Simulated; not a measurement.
# CrCuO2 (delafossite type, space group R-3m): scan of one atom of the cell

Relaxed CrCuO2 (delafossite type, space group R-3m):

```xyz
4
Lattice="1.4819 0.8556 5.6401 -1.4819 0.8556 5.6401 0.0000 -1.7111 5.6401" Properties=species:S:1:pos:R:3 pbc="T T T"
Cu     0.0000     0.0000     0.0000
Cr     0.0000     0.0000     8.4602
O      0.0000     0.0000     1.8295
O      0.0000     0.0000    15.0910
```

In this cell atom 3 (O, nearest neighbour Cu at 1.829 Å; its periodic images, 3.0 Å or more away, move with it) is moved by s along Cartesian z, unit vector (0.000, 0.000, 1.000); all other atoms and the cell stay fixed.

Calculation: PBEsol (plane waves to 420 eV, PAW, scalar-relativistic). k mesh 10×10×10 (Γ-centred), Fermi-Dirac smearing 0.05 eV. E stands for the smeared free energy. Stress and pressure are positive under compression. Left out: 2 of 11 points, with atoms too close for the PAW data. The magnetic moment jumps within the scan, so the points may not all belong to one state, and nothing is fitted. As the smearing reaches across the gap at some points, energies and forces of such displacements shift with the k mesh and the smearing. F∥ is the force on the atom along that direction. CrCuO2 is run spin-polarised and with no Hubbard U. CrCuO2 was relaxed with its symmetry unable to fall. Relaxed CrCuO2 ends ferromagnetic. The magnetic order is the one the run started from; other orders were not tried. ΔE is measured from the undisplaced structure.

| s (Å) | ΔE (eV/cell) | moment (μB/cell) | P (GPa) | F∥ (eV/Å) |
|---|---|---|---|---|
| -0.330 | 1.887 | 3.00 | 14.0 | 14.237 |
| -0.220 | 0.721 | 3.00 | 4.6 | 7.465 |
| -0.110 | 0.159 | 3.00 | 0.3 | 3.054 |
| 0.000 | 0.000 | 3.00 | 0.0 | 0.000 |
| 0.110 | 0.132 | 3.00 | 2.4 | -2.311 |
| 0.220 | 0.492 | 3.00 | 6.7 | -4.168 |
| 0.330 | 1.035 | 2.99 | 12.3 | -5.641 |
| 0.440 | 1.712 | 2.90 | 18.4 | -6.535 |
| 0.550 | 2.429 | 2.45 | 23.1 | -6.240 |

What the scan shows:

| Item | Value |
|---|---|
| Energy at s = 0.550 Å | 2429 meV/cell |
| Force along the line at s = -0.330 Å | 14.2 eV/Å |

The 11 points together took about 6 core-minutes (a rough figure).

(For displaced atoms, the force is minus the slope of the energy, and its curvature is a force constant, which sets phonon frequencies.)
